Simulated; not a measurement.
Problem. NiGe in space group Pnma (No. 62; Ni on 4c, Ge on 4c) is relaxed with DFT-PBEsol with PAW potentials. What lattice parameters of the conventional cell result?

Solution. a = 5.284 Å, b = 3.468 Å, c = 5.720 Å.

Problem. Give the free coordinates with the occupied sites.

Solution. In one choice of origin and axes:

```csv
atom,site,symmetry,x,y,z
Ni,4c,.m.,0.0073,0.2500,0.8107
Ge,4c,.m.,0.1887,0.2500,0.4098
```

Problem. Is it a metal or does it have a gap at this level?

Solution. No gap at this level.

Symmetry was held in the PBEsol relaxation; of distortions, only those at the zone centre were tested. The run is not spin-polarised. Scalar-relativistic: spin–orbit coupling is off unless named, which matters more the heavier the elements.

Potentials: the later of the program's two PAW sets.
